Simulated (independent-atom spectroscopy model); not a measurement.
# Y₂Mn₂O₇: X-ray fluorescence

Material: Y₂Mn₂O₇, density 5.47 g/cm³ (from a DFT-relaxed cell). Simulated primary fluorescence of a thick homogeneous sample (Sherman equation, xraylib cascade cross sections); no secondary enhancement or detector response. Only a fixed set of main lines is modelled (Kα, Kβ; from Sc Lℓ, Lη, Lα, Lβ1-4,6,15, Lγ1-3; from Gd Mα and Mβ, which are rough), and Siegbahn partners within 80 eV are merged at their weighted mean. Lines under 1 keV or 0.3 % are left out.

Conditions: 17.479 keV photons, incidence 45°, take-off 45° from the surface.

```
energy (keV)  assignment  relative intensity  depth (μm)
       5.895    Mn Kα1,2                 3.8         6.2
       6.490    Mn Kβ1,3                0.61         7.5
      14.933     Y Kα1,2               100.0          17
      16.734     Y Kβ1,3                17.6          18
      17.013       Y Kβ2                 2.4          19
```

The depth is the 1/e sampling depth of each line in this geometry.

Question: How do the shares of the listed intensity compare with the atomic fractions?

Answer: Y: 96.5 % of the intensity, 18.2 % of the atoms; Mn: 3.5 % of the intensity, 18.2 % of the atoms. Excitation, fluorescence yield and absorption in the matrix differ from line to line. No peak is listed for O (not excited, outside the range or under the cut).
